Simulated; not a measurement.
Si:
```yaml
crystal:
  lattice:
    - [5.58650, 0.00000, 0.00000]
    - [0.00000, 5.58650, 0.00000]
    - [0.00000, 0.00000, 30.00000]
  atoms:
    - { symbol: Si, position: [0.00000, 0.00000, 0.50000] }
    - { symbol: Si, position: [0.50000, 0.50000, 0.50000] }
    - { symbol: Si, position: [0.14121, 0.64121, 0.53220] }
    - { symbol: Si, position: [0.85879, 0.35879, 0.53220] }
    - { symbol: Si, position: [0.64121, 0.85879, 0.46780] }
    - { symbol: Si, position: [0.35879, 0.14121, 0.46780] }
```
Free-standing layer in the xy plane with vacuum along z and no interaction between images.

In-plane strain on the PBE-relaxed layer, atoms relaxed; plane-wave PAW PBE. Each strained layer is held to one six-atom cell, so its built-in buckling can change but ripples longer than the cell are not allowed; words on stability below refer to the unstrained layer.

```csv
strain x / y (%),ΔE (meV/atom),tension xx (N/m),tension yy (N/m),thickness (Å),work function (eV)
-4 / -4,10.8,-0.90,-0.90,2.30,4.79
-2 / -2,2.7,-0.42,-0.42,2.13,4.79
-1 / 0,0.5,-0.30,0.10,1.99,4.79
0 / 0,0.0,0.00,0.00,1.93,4.79
1 / 0,0.6,0.39,-0.07,1.88,4.79
2 / 2,4.3,0.69,0.69,1.74,4.80
4 / 4,19.4,1.59,1.59,1.58,4.82
```

Space group P-42_1m (buckled pentagonal (penta-graphene)-type). The layer was typed in or built on a layer type; whether it exists free-standing was not checked. Symmetry was held in the PBE relaxation. At this level the unstrained buckled layer is dynamically unstable (imaginary phonons at Γ).

Potentials: the later of the program's two PAW sets.
